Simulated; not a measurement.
The elements of this relaxed trial crystal are hidden behind letters.

```
lattice vectors (Å)
   2.7978    0.0000    0.0000
   0.0000    2.7978    0.0000
   0.0000    0.0000    3.8307
fractional positions
X 0.5000 0.5000 0.5000
Z 0.0000 0.0000 0.0000
```

These are results of an electronic-structure code, DFT PBE, scalar-relativistic, plane waves, PAW, not measurements. The final run on the 2-atom cell used 420 eV, a Γ-centred 20×20×14 mesh, 0.10 eV smearing and no spin polarisation.

| Property | Result |
| --- | --- |
| Space group | P4/mmm (No. 123) |
| Conventional cell | a = 2.798 Å, c = 3.831 Å |
| Volume per atom | 14.99 Å³ |
| Density | 15.78 g/cm³ |
| Formation energy | +0.06 eV/atom |
| Gap on the 20×20×14 mesh of the 2-atom cell | 0 eV (a metal) |

Energies are uncorrected and count from the elements' standard states at the same level.

Problem. X is a d-block element of period 5 and Z is a d-block element of period 6. Which elements are they?

Solution. X = Ru, Z = W, so the formula is RuW, here in the CuAu (L1_0) type. Density times volume gives a mean mass of 15.78 × 14.99/1.6605 = 142.5 u per atom, and this set has 142.5 u. Ru is surrounded by 8 W at 2.75 Å and 4 Ru at 2.80 Å; W is surrounded by 8 Ru at 2.75 Å and 4 W at 2.80 Å. Other sets within the hints have nearly the same mass, so mass alone doesn't settle it; this one was computed.

Spin–orbit coupling, which can matter for W, is left out. A structure relaxed within its symmetry needn't be a true minimum.

Wall-clock times with 2 atoms in the input, where recorded: PBE single point (2 runs), 1.1 to 4.8 s each; PBE cell relaxation (2 runs), 9.9 to 52 s each. They ran on one thread of Arm Neoverse V2. Launch command: `dft run input.yaml --threads 1 --pin off --max-ram 2560MiB --backend cpu --events-out ev --progress --plain --runs-dir out`. The times give a sense of scale, and aren't a controlled comparison. The hosts were shared, and the program was a development build.
